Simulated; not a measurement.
# How far is this As2S from the hull?

All numbers below come from an electronic-structure code, DFT PBE, scalar-relativistic, plane waves, PAW. Settings: cutoff 420 eV, Γ-centred meshes spaced at most about 0.3 Å⁻¹, and about 0.25 Å⁻¹ or finer for metals (2π included), Gaussian smearing. No spin polarisation.

The zero of energy is the elements' standard structures at the same level; no fitted shifts are applied.

These are static total energies at zero pressure. No dispersion correction is applied, so the spacing and binding between layers, chains or molecules are poorly described (AsS P2_1/c). The reference forms of As and S are held partly by dispersion forces, which this level lacks.

The competitors are the elements and 5 reference phases of this chemical system (from databases or known types: As2S3, As4S3, As4S5, As8S9, AsS), relaxed at the same level; other known phases may be missing.

The candidate was reached from: Bi2Pt type (P-3m1).

```cif
data_structure
_symmetry_space_group_name_H-M 'P 1'
_symmetry_Int_Tables_number 1
_cell_length_a 3.7870
_cell_length_b 3.7870
_cell_length_c 4.7285
_cell_angle_alpha 90.000
_cell_angle_beta 90.000
_cell_angle_gamma 120.000
_cell_volume 58.73
loop_
_atom_site_label
_atom_site_type_symbol
_atom_site_fract_x
_atom_site_fract_y
_atom_site_fract_z
_atom_site_occupancy
As1 As 0.33333 0.66667 0.34946 1
As2 As 0.66667 0.33333 0.65054 1
S1 S 0.00000 0.00000 0.00000 1
```

Problem. Into what would it decompose?

Solution. Its formation energy is 0.168 eV/atom. The lowest competing mixture at this composition is this:

```csv
phase,space group,source,share of atoms,ΔE_f (eV/atom)
As,-,element,0.3333,-0.0010
AsS,P2_1/c (No. 14),Materials Project,0.6667,-0.147
```

The lowest database cell of As (-0.0010) lies slightly below the reference, hence the non-zero entry.

The mixture lies at -0.098 eV/atom, and the candidate lies 0.27 eV/atom above it. The candidate matches no cell in the subsets of the Crystallography Open Database and the Materials Project at hand. The margin is far too high for a likely synthesis. It has the anti-cadmium iodide type. It holds As–As nets (shortest 2.61 Å).
